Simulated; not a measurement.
Input:

Input:
```yaml
crystal:
  lattice:
    - [-2.0314979561, 2.0314979561, 4.9653546745]
    - [2.0314979561, -2.0314979561, 4.9653546745]
    - [2.0314979561, 2.0314979561, -4.9653546745]
  atoms:
    - { symbol: Y, position: [0.0, 0.0, 0.0] }
    - { symbol: Si, position: [0.6223337891, 0.6223337891, 0.0] }
    - { symbol: Si, position: [0.3776662109, 0.3776662109, 0.0] }
    - { symbol: Ir, position: [0.75, 0.25, 0.5] }
    - { symbol: Ir, position: [0.25, 0.75, 0.5] }
kpoints:
  mp_grid: { grid: [14, 14, 14] }
hamiltonian:
  xc: r2scan
  pseudopotentials: { kind: paw }
scf:
  occupations: { method: gaussian, width: 0.05 }
relax:
  f_tol: 0.01
  max_steps: 60
  cell: { stress_tol: 0.015 }
output: { eigenvalues: true }
```

Output (shortened):

```
Pseudopotential: Y, paw, valence charge 11
Pseudopotential: Si, paw, valence charge 4
Pseudopotential: Ir, paw, valence charge 17
Functional definition: r2SCAN
Crystal: 5 atoms, lattice volume = 81.968 Å³
Basis set: ecut = 500 eV, 2131 PW (Γ), exchange–correlation on 180×180×180 points (64 copies of the dense FFT grid, shifted against one another)
Bands: 32, of which v1, the nominal top of the filled ones, is band 27 counted from 1 (26 counted from 0)
Symmetry: 16 space group operations
Space group: I4/mmm (ITA 139), of the structure as read, at distance tolerance 4.3e-5 Å
k-points: 244 of 2744
SCF iter   1: F=—  HF=-29041.169760 eV  |F-HF|=—  |Δ(HF+E_count)|=         —  Δρ=1.39e-2  dr2=3.21e-1  dr2_τ=1.72e-1  ethr=1.77e-3  ⟨swp⟩=6.0  Hψ=32396  notcnv=0
preconditioner: auto → Kerker (q_TF=auto, 2.537 Å⁻¹)
SCF iter   2: F=—  HF=-29041.206079 eV  |F-HF|=—  |Δ(HF+E_count)|=   3.63e-2  Δρ=5.21e-3  dr2=3.92e-2  dr2_τ=9.28e-3  ethr=6.05e-4  ⟨swp⟩=2.8  Hψ=13826  notcnv=0  defer=292
SCF iter   3: F=—  HF=-29041.204406 eV  |F-HF|=—  |Δ(HF+E_count)|=   1.67e-3  Δρ=2.42e-3  dr2=7.62e-3  dr2_τ=2.53e-4  ethr=7.39e-5  ⟨swp⟩=2.1  Hψ=9378  notcnv=0  defer=292
SCF iter   4: F=—  HF=-29041.203575 eV  |F-HF|=—  |Δ(HF+E_count)|=   8.31e-4  Δρ=4.68e-4  dr2=1.98e-4  dr2_τ=6.23e-6  ethr=1.44e-5  ⟨swp⟩=2.5  Hψ=12251  notcnv=0  defer=292
SCF iter   5: F=—  HF=-29041.203604 eV  |F-HF|=—  |Δ(HF+E_count)|=   2.89e-5  Δρ=9.30e-5  dr2=8.40e-6  dr2_τ=1.05e-6  ethr=3.73e-7  ⟨swp⟩=2.0  Hψ=11569  notcnv=0  defer=292
SCF iter   6: F=—  HF=-29041.203624 eV  |F-HF|=—  |Δ(HF+E_count)|=   2.05e-5  Δρ=2.35e-5  dr2=4.80e-7  dr2_τ=4.41e-8  ethr=1.59e-8  ⟨swp⟩=2.0  Hψ=11347  notcnv=0  defer=292
SCF iter   7: F=-29041.203624 eV  HF=-29041.203624 eV  |F-HF|=1.38e-8  |Δ(HF+E_count)|=   2.38e-7  Δρ=5.20e-6  dr2=3.75e-8  dr2_τ=1.83e-9  ethr=1.89e-10  ⟨swp⟩=10.6  Hψ=34540  notcnv=0
SCF 1 converged in 7 iterations: F = -29041.203624 eV  dr2 = 3.75e-8
relax step   1: F+E_penalty+E_count = -29041.20362427 eV  Δ(F+E_penalty+E_count) = +0.000e0 eV  max|allowed force component| = 8.504e-3 eV/Å  Δτ_max = 0.0000 Å  P = -0.001 GPa  Ω = 81.968 Å³  (7 SCF iters, dr2 threshold 1.00e-7 eV, accepted)
Crystal: 5 atoms, lattice volume = 81.985 Å³
iter 1 solved again at ethr=1.01e-8 eV; its pass at ethr=3.10e-3 eV (dr2=5.37e-6 eV) is discarded
SCF iter   1: F=—  HF=-29041.203558 eV  |F-HF|=—  |Δ(HF+E_count)|=         —  Δρ=1.25e-4  dr2=9.53e-6  dr2_τ=9.23e-5  ethr=1.01e-8  ⟨swp⟩=3.0  Hψ=41923  notcnv=0
preconditioner: auto → Kerker (q_TF=auto, 2.537 Å⁻¹)
SCF iter   2: F=—  HF=-29041.203611 eV  |F-HF|=—  |Δ(HF+E_count)|=   5.35e-5  Δρ=5.72e-5  dr2=1.85e-6  dr2_τ=1.70e-7  ethr=1.01e-8  ⟨swp⟩=2.0  Hψ=13803  notcnv=0
SCF iter   3: F=—  HF=-29041.203611 eV  |F-HF|=—  |Δ(HF+E_count)|=   9.88e-8  Δρ=1.73e-5  dr2=2.86e-7  dr2_τ=2.27e-8  ethr=3.50e-9  ⟨swp⟩=2.5  Hψ=12098  notcnv=0
SCF iter   4: F=—  HF=-29041.203611 eV  |F-HF|=—  |Δ(HF+E_count)|=   7.08e-9  Δρ=5.30e-6  dr2=2.42e-8  dr2_τ=1.98e-9  ethr=5.40e-10  ⟨swp⟩=2.6  Hψ=11640  notcnv=0
SCF iter   5: F=-29041.203611 eV  HF=-29041.203611 eV  |F-HF|=2.47e-9  |Δ(HF+E_count)|=   7.17e-9  Δρ=1.82e-6  dr2=5.97e-9  dr2_τ=9.49e-10  ethr=3.48e-11  ⟨swp⟩=4.0  Hψ=25793  notcnv=0
SCF 2 converged in 5 iterations: F = -29041.203611 eV  dr2 = 5.97e-9
relax step   2: F+E_penalty+E_count = -29041.20361140 eV  Δ(F+E_penalty+E_count) = +1.286e-5 eV  max|allowed force component| = 9.215e-3 eV/Å  Δτ_max = 0.0008 Å  P = -0.028 GPa  Ω = 81.985 Å³  energy of the carried Pulay correction = -6.289e-6 eV  (5 SCF …
Crystal: 5 atoms, lattice volume = 81.969 Å³
iter 1 solved again at ethr=3.63e-9 eV; its pass at ethr=3.10e-3 eV (dr2=1.92e-6 eV) is discarded
SCF iter   1: F=—  HF=-29041.203621 eV  |F-HF|=—  |Δ(HF+E_count)|=         —  Δρ=7.07e-5  dr2=3.24e-6  dr2_τ=3.04e-5  ethr=3.63e-9  ⟨swp⟩=3.0  Hψ=41821  notcnv=0
preconditioner: auto → Kerker (q_TF=auto, 2.537 Å⁻¹)
SCF iter   2: F=—  HF=-29041.203639 eV  |F-HF|=—  |Δ(HF+E_count)|=   1.84e-5  Δρ=3.25e-5  dr2=5.88e-7  dr2_τ=6.94e-8  ethr=3.63e-9  ⟨swp⟩=2.0  Hψ=13813  notcnv=0
SCF iter   3: F=—  HF=-29041.203639 eV  |F-HF|=—  |Δ(HF+E_count)|=   3.68e-8  Δρ=1.01e-5  dr2=9.14e-8  dr2_τ=9.40e-9  ethr=1.11e-9  ⟨swp⟩=2.4  Hψ=12112  notcnv=0
SCF iter   4: F=—  HF=-29041.203639 eV  |F-HF|=—  |Δ(HF+E_count)|=   1.76e-9  Δρ=2.85e-6  dr2=5.87e-9  dr2_τ=5.19e-10  ethr=1.72e-10  ⟨swp⟩=2.1  Hψ=10951  notcnv=0
SCF iter   5: F=—  HF=-29041.203639 eV  |F-HF|=—  |Δ(HF+E_count)|=   1.83e-9  Δρ=8.51e-7  dr2=1.07e-9  dr2_τ=1.88e-10  ethr=1.11e-11  ⟨swp⟩=2.3  Hψ=11651  notcnv=0
SCF iter   6: F=—  HF=-29041.203639 eV  |F-HF|=—  |Δ(HF+E_count)|=  1.75e-10  Δρ=2.54e-7  dr2=1.02e-10  dr2_τ=2.36e-12  ethr=2.01e-12  ⟨swp⟩=2.0  Hψ=10583  notcnv=0
SCF iter   7: F=—  HF=-29041.203639 eV  |F-HF|=—  |Δ(HF+E_count)|=  2.91e-11  Δρ=6.35e-8  dr2=4.83e-12  dr2_τ=1.78e-13  ethr=1.00e-12  ⟨swp⟩=1.0  Hψ=7809  notcnv=0
SCF iter   8: F=-29041.203639 eV  HF=-29041.203639 eV  |F-HF|=7.28e-12  |Δ(HF+E_count)|=  7.28e-12  Δρ=2.26e-8  dr2=4.81e-13  dr2_τ=2.51e-14  ethr=1.00e-12  ⟨swp⟩=5.0  Hψ=29653  notcnv=0
SCF 3 converged in 8 iterations: F = -29041.203639 eV  dr2 = 4.81e-13
relax step   3: F+E_penalty+E_count = -29041.20363940 eV  Δ(F+E_penalty+E_count) = -1.513e-5 eV  max|allowed force component| = 4.220e-4 eV/Å  Δτ_max = 0.0004 Å  P = +0.005 GPa  Ω = 81.969 Å³  energy of the carried Pulay correction = -2.886e-7 eV  (8 SCF iters, accepted)
Crystal: 5 atoms, lattice volume = 81.969 Å³
iter 1 solved again at ethr=8.91e-8 eV; its pass at ethr=3.10e-3 eV (dr2=4.72e-5 eV) is discarded
SCF iter   1: F=—  HF=-29041.203625 eV  |F-HF|=—  |Δ(HF+E_count)|=         —  Δρ=9.80e-7  dr2=1.43e-10  dr2_τ=9.74e-10  ethr=8.91e-8  ⟨swp⟩=3.9  Hψ=53605  notcnv=0
preconditioner: auto → Kerker (q_TF=auto, 2.537 Å⁻¹)
SCF iter   2: F=—  HF=-29041.203637 eV  |F-HF|=—  |Δ(HF+E_count)|=   1.28e-5  Δρ=5.07e-7  dr2=2.91e-11  dr2_τ=4.10e-11  ethr=1.00e-12  ⟨swp⟩=3.7  Hψ=20850  notcnv=0
SCF iter   3: F=—  HF=-29041.203637 eV  |F-HF|=—  |Δ(HF+E_count)|=  1.82e-11  Δρ=2.32e-7  dr2=6.57e-12  dr2_τ=6.76e-12  ethr=1.00e-12  ⟨swp⟩=1.0  Hψ=7808  notcnv=0
SCF iter   4: F=-29041.203637 eV  HF=-29041.203637 eV  |F-HF|=2.18e-11  |Δ(HF+E_count)|=  1.09e-11  Δρ=2.10e-8  dr2=5.05e-13  dr2_τ=3.77e-14  ethr=1.00e-12  ⟨swp⟩=6.1  Hψ=34611  notcnv=0
SCF 4 converged in 4 iterations: F = -29041.203637 eV  dr2 = 5.05e-13
relax step   4: F+E_penalty+E_count = -29041.20363731 eV  Δ(F+E_penalty+E_count) = +2.083e-6 eV  max|allowed force component| = 4.213e-4 eV/Å  Δτ_max = 0.0000 Å  P = +0.005 GPa  Ω = 81.969 Å³  stress off target by 6.62e-3 GPa  SCF on the basis re-selected at …
basis re-selected at this cell: Δ(F+E_penalty+E_count) = +2.083e-6 eV, ΔP = +0.000 GPa vs the last step
the relaxation is at rest under the 16 symmetry operations that the run kept from its start: a minimum is not shown …
SCF converged after 4 iterations
Stability not checked: this state was not tested for a lower state beside it, because too few of the mixer's solves of this state at the end of the SCF gave a …
Free energy (F): -29041.203637 eV
Harris-Foulkes:  -29041.203637 eV  (|F-HF|=2.18e-11)
Internal energy: -29041.200683 eV  (E = F + TS)
E sigma→0 (E₀):  -29041.202160 eV
Entropy (-TS):   -0.002954 eV (-0.591 meV/atom)
Fermi energy:    16.423962 eV
--- Per-component energies (eV) ---
  E_band       = -484.674629
  E_kinetic    = 1643.907761
  E_local      = -4369.732749  (includes V_loc(G=0)·N_el)
  E_nonlocal   = 244.608371
  E_hartree    = 1735.682780
  E_xc         = -788.270687
  E_vxc        = -998.750381  (∫ρ·V_xc dr)
  E_paw        = -22380.436493  (= ΣΔE_a)
  E_vpaw       = -534.651663  (= ΣTr[D̂ρ^β])
  E_aug_tail   = -0.000018  (compensation charges beyond the density's cutoff)
  E_vtau       = 58.578520  (kinetic-family band-sum trace: ∫τ·v_τ [+ j·A + Jᵃ·Aᵃ] dr)
  E_ewald      = -5126.019043
  E_core_change = -0.940606  (= ΣΔE_core)
  E_smearing   = -0.002954  (= −TS)
  E_closure    = 0.000000  (closes the sum)
  Σ components = -29041.203637   (vs F -29041.203637, Δ=0.00e0)
  [band-id]    e_kinetic+e_local+e_nonlocal+2·e_hartree+e_vxc+e_vpaw+e_augmentation_tail+e_vtau = -484.674599   (vs E_band -484.674629, Δ=3.01e-5)
--- Forces (eV/Å), atoms counted from 1 ---
  atom   1  Y      0.00000000     0.00000000     0.00000000
  atom   2  Si     0.00000000     0.00000000    -0.00042135
  atom   3  Si     0.00000000     0.00000000     0.00042135
  atom   4  Ir     0.00000000     0.00000000     0.00000000
  atom   5  Ir     0.00000000     0.00000000     0.00000000
  max |Σ_I F_I| component: 1.82e-17 eV/Å
--- Stress (GPa, compression-positive) ---
        0.006616       0.000000       0.000000
        0.000000       0.006616       0.000000
        0.000000       0.000000       0.000889
  P = ⅓ Tr σ = 0.0047 GPa (0.047 kbar)
--- Band table (eV; the first three rows and the last of 244) ---
  k-point 0: bands = ["-78.0965", "-78.0729", "-34.5808", "-34.5808", "-34.3451", "-34.3451", "-34.2934", "-34.2387", "-27.8179", "-7.1664", "-7.1605", "-7.1605", "3.9254", "7.3271", "8.8703", "10.6467", "10.6779", "10.6779", "12.6814", "13.3769", "13.3769", …
  k-point 1: bands = ["-78.0959", "-78.0735", "-34.5824", "-34.5681", "-34.3585", "-34.3439", "-34.2920", "-34.2400", "-27.8173", "-7.1670", "-7.1654", "-7.1649", "4.0351", "7.3753", "8.9652", "10.4721", "10.7522", "10.8272", "12.4111", "13.0844", "13.6592", …
  k-point 2: bands = ["-78.0943", "-78.0751", "-34.5867", "-34.5326", "-34.3961", "-34.3407", "-34.2881", "-34.2437", "-27.8158", "-7.1844", "-7.1774", "-7.1628", "4.3469", "7.5077", "9.1847", "10.2432", "10.9660", "11.0685", "12.0300", "12.3196", "13.7751", …
  k-point 243: bands = ["-78.0965", "-78.0729", "-34.5808", "-34.5808", "-34.3451", "-34.3451", "-34.2942", "-34.2385", "-27.8159", "-7.1930", "-7.1574", "-7.1574", "5.1146", "5.6258", "9.2226", "10.6497", "10.6497", "10.6896", "11.8027", "12.5572", …
--- Relaxed structure (3 steps of the walk, 2 accepted, 1 SCFs on fresh bases) ---
  F+E_penalty+E_count = -29041.20363731 eV   max|allowed force component| = 4.213e-4 eV/Å   (the final SCF, on the basis selected at the relaxed cell)
  cell:  # Å, volume = 81.9685 Å³
    - [-2.0318715447399276, 2.0318715447399276, 4.963574623873351]
    - [2.0318715447399276, -2.0318715447399276, 4.963574623873351]
    - [2.0318715447399276, 2.0318715447399276, -4.963574623873351]
  atoms:
    - { symbol: Y, position: [0.0, 0.0, 0.0] }
    - { symbol: Si, position: [0.6223715421138759, 0.6223715421138759, 0.0] }
    - { symbol: Si, position: [0.3776284578861242, 0.3776284578861242, 0.0] }
    - { symbol: Ir, position: [0.75, 0.25, 0.5] }
    - { symbol: Ir, position: [0.25, 0.75, 0.5] }
```

Cost: very roughly 5 core-minutes on shared cores.

The first step of the workflow began from a Materials Project structure, measured or hypothetical; the Crystallography Open Database files this formula in space group No. 139, but the cells were not matched. Its standing as an ambient phase is unchecked. Symmetry was held in the r²SCAN relaxation; its stability against distortions is not shown here. No spin polarisation was allowed. Scalar-relativistic: spin–orbit coupling is off unless named, which matters more the heavier the elements.

Potentials: the later of the program's two PAW sets.

The program is a plane-wave DFT code.
